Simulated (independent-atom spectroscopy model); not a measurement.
# ScAl₂: electron backscattering and penetration

Material: ScAl₂, density 3.046 g/cm³ (from a DFT-relaxed cell). Simulated by single-scattering Monte Carlo in a thick homogeneous target (6000 tracks per energy, so values carry statistical noise): Dirac partial-wave elastic cross sections of free atoms and continuous slowing down by the Joy-Luo formula, without straggling or secondary electrons. Tracks are followed down to 3 % of the beam energy or 100 eV, whichever is larger.

Input settings:

```yaml
task: "sem"
elements: ["Sc", "Al"]
counts: [1, 2]
density: 3.046   # g/cm^3
beam_energy: [3, 7, 30]   # keV
tilt: 30   # deg
```

Beam tilt 30° from the normal.

| beam (keV) | backscatter coefficient | mean exit energy / beam energy | depth holding 99 % of tracks (nm) | median deposition depth (nm) | radius holding 90 % of exits (nm) |
| --- | --- | --- | --- | --- | --- |
| 3 | 0.26 | 0.65 | 120 | 39 | 76 |
| 7 | 0.24 | 0.66 | 480 | 160 | 300 |
| 30 | 0.23 | 0.65 | 5700 | 1900 | 3800 |

Run: 1.4 s of CPU time on 1 thread of Intel(R) Xeon(R) Processor @ 2.60GHz (shared host), peak memory 0.87 GiB.
